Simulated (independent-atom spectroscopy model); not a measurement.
## X-ray reflectivity of SnO₂ / Al₂O₃

Calculated: specular X-ray reflectivity by Parratt recursion with Névot-Croce roughness and Henke factors; no beam divergence or background; θ is the grazing angle of incidence, not 2θ. Photon energy 17479.3 eV; layers from the top.

```csv
layer,density (g/cm³),thickness (nm),roughness of its top (nm)
SnO₂,6.51,1.67,0.56
Al₂O₃,3.95,substrate,0.56
```

```tsv
θ (°)	log₁₀ R
0.1	-0.01
0.15	-0.86
0.2	-1.57
0.25	-1.99
0.3	-2.31
0.35	-2.58
0.4	-2.81
0.45	-3.04
0.5	-3.26
0.55	-3.47
0.6	-3.69
0.65	-3.92
0.7	-4.15
0.75	-4.38
0.8	-4.63
0.85	-4.89
0.9	-5.16
0.95	-5.44
1	-5.73
1.05	-6.03
1.1	-6.33
1.15	-6.62
1.2	-6.89
1.25	-7.13
1.3	-7.33
1.35	-7.51
1.4	-7.68
1.45	-7.85
1.5	-8.02
1.55	-8.21
1.6	-8.41
1.65	-8.63
1.7	-8.87
```

The reflectivity stays below one half from 0.15° on. Away from its ends the grid shows no minima deeper than 0.02 in log₁₀ R, and log₁₀ R is -8.9 at 1.7°.
